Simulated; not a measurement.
## How far is this Al2Cu3 from the hull?

These are results of DFT PBE, scalar-relativistic, plane waves, PAW, not measurements. All cells share a 420 eV cutoff and Γ-centred k meshes spaced at most about 0.3 Å⁻¹ (about 0.25 or finer for metals, 2π included). No spin polarisation.

Formation energies are uncorrected and refer to the elements' standard structures at the same level.

These are static total energies at zero pressure.

The competitors are the elements and 6 reference phases of this chemical system (from databases or known types: Al2Cu, Al3Cu, Al3Cu2, Al4Cu9, AlCu, AlCu3), relaxed at the same level; other known phases may be missing.

The candidate was reached from: Al and Cu ordered on bcc sites.

```cif
data_structure
_symmetry_space_group_name_H-M 'I4/mmm'
_symmetry_Int_Tables_number 139
_cell_length_a 3.1723
_cell_length_b 3.1723
_cell_length_c 13.3067
_cell_angle_alpha 90.000
_cell_angle_beta 90.000
_cell_angle_gamma 90.000
_cell_volume 133.91
loop_
_atom_site_label
_atom_site_type_symbol
_atom_site_symmetry_multiplicity
_atom_site_Wyckoff_symbol
_atom_site_fract_x
_atom_site_fract_y
_atom_site_fract_z
_atom_site_occupancy
Al1 Al 4 e 0.50000 0.50000 0.31053 1
Cu1 Cu 4 e 0.50000 0.50000 0.09947 1
Cu2 Cu 2 a 0.00000 0.00000 0.00000 1
```

The lowest competing mixture at this composition:

```csv
phase,space group,source,share of atoms,ΔE_f (eV/atom)
AlCu,P-1 (No. 2),Materials Project,0.4800,-0.220
Al4Cu9,P-43m (No. 215),Materials Project,0.5200,-0.217
```

Task: What are the hull's energy here, the candidate's formation energy and its margin?

Result: The hull lies at -0.218 eV/atom, the weighted sum of the last column. The candidate has -0.106 eV/atom, which is 112 meV/atom above it (113 meV/atom from unrounded values). The candidate matches no cell in the subsets of the Crystallography Open Database and the Materials Project at hand. It is metastable at best. Whether it is a true minimum wasn't tested by phonons.
